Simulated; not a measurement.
Consider the following.

BeCdS2:
```
BeCdS2
1.0
    3.71808     0.00000     0.00000
   -1.85904     3.21995     0.00000
    0.00000     0.00000     6.35581
Cd S Be
1 2 1
Direct
  0.33333   0.66667   0.02078
  0.33333   0.66667   0.40979
  0.66667   0.33333   0.83172
  0.66667   0.33333   0.50771
```

This is the PBEsol-relaxed structure.

Task: All from the unnamed program at the PBEsol level (PAW), unless another level is named. Give the band gap.

Result: 1.83 eV (direct).

Task: Next, the formation energy from the elements (no fitted shifts)?

Result: -0.72 eV/atom.

Task: Next, the gap with spin–orbit coupling?

Result: 1.81 eV.

Task: What about the valence-band maximum?

Result: at Γ.

Space group P3m1. The start of the workflow was typed in or built on a structure type; neither database checked (COD, Materials Project) lists it. Its standing as an ambient phase is unchecked. The cell was relaxed with PBEsol under the symmetry of its start; whether a distortion lowers the energy is not shown. The volume moved by 22 % from the start of the relaxation. The references are the lowest solids computed at this level, not always the standard phases. Scalar-relativistic: spin–orbit coupling is off unless named, which matters more the heavier the elements.

Potentials: the earlier of the program's two PAW sets. The files were generated under PBE; for other functionals the program regenerates the frozen cores, and for LDA and PBEsol the local potential too.
